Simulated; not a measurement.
The relaxed structure here is a generated cell of ScAu: the first start was made by placing the elements on the sites of a structure type, and the end was not matched to a known phase here, so it may be hypothetical.

The end point of a relaxation of ScAu. These are PBEsol (plane waves to 420 eV, PAW, scalar-relativistic) values and carry that method's errors.

```xyz
6
Lattice="5.8505 0.0000 0.0000 -2.9252 5.0667 0.0000 0.0000 0.0000 4.4774" Properties=species:S:1:pos:R:3 pbc="T T T"
Au     2.9252     0.0000     0.0000
Au     1.4626     2.5333     0.0000
Au    -1.4626     2.5333     0.0000
Sc     0.0000     0.0000     0.0000
Sc     0.0000     3.3778     2.2387
Sc     2.9252     1.6889     2.2387
```

### Question
Find the space group and the Wyckoff positions (tolerance 0.01 Å).

### Answer
Space group P6/mmm (No. 191); a = b = 5.850 Å, c = 4.477 Å, α = β = 90.00°, γ = 120.00°

```csv
atom,site,symmetry,x,y,z
Au,3f,mmm,0.0000,0.5000,0.0000
Sc,1a,6/mmm,0.0000,0.0000,0.0000
Sc,2d,-6m2,0.3333,0.6667,0.5000
```

This is the AFLOW prototype AB_hP6_191_f_ad (B35, as in CoSn).

### Question
Give the shortest distances between elements (the closest pairs, up to four, under 3.6 Å).

### Answer
Au–Sc 2.80 Å; Au–Au 2.93 Å; Sc–Sc 3.38 Å.

```yaml
volume_per_atom: 22.12 Å³
band_gap: zero (metallic)
Density of states at the Fermi level: about 1.6 states/eV/atom (0.05 eV Fermi–Dirac broadening, 9×9×11 k-mesh)
```

No spin polarisation in the result.

The run could not lose the symmetry of its start, so the end can be a saddle point.

All atoms sit on sites fixed by symmetry, so only the cell could relax.
